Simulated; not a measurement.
Ti2N (anti-rutile, P4_2/mnm), DFT-PBEsol with PAW potentials, all energies at zero smearing, with the estimated change up to a 700 eV cutoff added, with one set of potentials and settings (totals compare only within such a set). Cell of 6 atoms (4 Ti, 2 N): -10661.372 eV.

```
element              reference phase  E (eV/atom)
-------  ---------------------------  -----------
Ti       P6/mmm, 3 atoms in the cell   -2473.9117
N         P2_13, 8 atoms in the cell    -378.4882
```

Formation energy per atom, worked out: (-10661.372 − 4×(-2473.9117) − 2×(-378.4882))/6 = -1.458 eV/atom (-141 kJ per mol of atoms), at 0 K, without zero-point energy or fitted corrections.

The first step of the workflow began from a Materials Project structure, measured or hypothetical; the Crystallography Open Database files this formula in space group No. 136, but the cells were not matched. Whether it is the stable phase at ambient conditions was not checked. The cell was relaxed with PBEsol under the symmetry of its start; of distortions, only those at the zone centre were tested. The run is not spin-polarised. The references are the lowest solids computed at this level, not always the standard phases (solids in place of the gases).

Potentials: the later of the program's two PAW sets.
